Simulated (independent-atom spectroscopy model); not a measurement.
**Ca₂TaInO₆: electron backscattering and penetration**

Material: Ca₂TaInO₆, density 6.077 g/cm³ (from a DFT-relaxed cell). Monte Carlo simulation with 6000 electron tracks, free-atom Dirac elastic cross sections and the Joy-Luo stopping power; no straggling, secondaries or channelling.

Beam tilt 45° from the normal.

```
beam (keV)  backscatter coefficient  mean exit energy / beam energy  depth holding 99 % of tracks (nm)  median deposition depth (nm)  radius holding 90 % of exits (nm)
         2                     0.39                            0.70                                 41                            11                                 24
         3                     0.39                            0.71                                 74                            19                                 43
        15                     0.44                            0.74                                920                           250                                540
```

Run: 0.57 s of CPU time on 1 thread of Intel(R) Xeon(R) Processor @ 2.60GHz (shared host), peak memory 0.87 GiB.
